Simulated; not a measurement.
A generated cell, not matched to a known phase here, of KCuF$_{3}$: Pm-3m (No. 221), cP5, cubic perovskite type; a = 4.0086 Å, b = 4.0086 Å, c = 4.0086 Å, α = 90.00°, β = 90.00°, γ = 90.00°; K 1b (0.500, 0.500, 0.500); Cu 1a (0.000, 0.000, 0.000); F 3d (0.000, 0.000, 0.500). These are r2SCAN (plane waves to 500 eV, PAW, scalar-relativistic) values and carry that method's errors. Element references, the lowest calculated here: K (the ambient bcc form, with a slight residual distortion), Cu (Fm-3m), F (R-3m, a generated molecular cell); gases are represented by their molecular solids.

Total energies (eV/atom, σ → 0; comparable only within this code, potentials and settings):

```json
[
 {"phase": "KCuF3 (Pm-3m)", "E (eV/atom)": "-2121.226"},
 {"phase": "K (bcc, slightly distorted)", "E (eV/atom)": "-1542.479"},
 {"phase": "Cu (Fm-3m)", "E (eV/atom)": "-6631.239"},
 {"phase": "F (R-3m)", "E (eV/atom)": "-806.898"}
]
```

### Question
What is the formation energy of this Pm-3m form of KCuF3 from the elements?

### Answer
E_f = -2121.226 − [1 × (-1542.479) + 1 × (-6631.239) + 3 × (-806.898)] / 5 = -2.34 eV/atom (-11.7 eV per formula unit).

A lower structure of this composition may exist.

Static energies, no anion corrections, no zero-point energy. Values are rounded to 0.01 eV/atom. Not shown to be the ambient phase of their composition (a lower form may be missing, and a cell relaxed within its start's symmetry can be a saddle point): KCuF3 (Pm-3m). Spin state reached: ferromagnetic (net 0.20 μB/atom); other spin orders were not run from this start. No Hubbard U is applied. A magnetic insulating state can be missed without it.
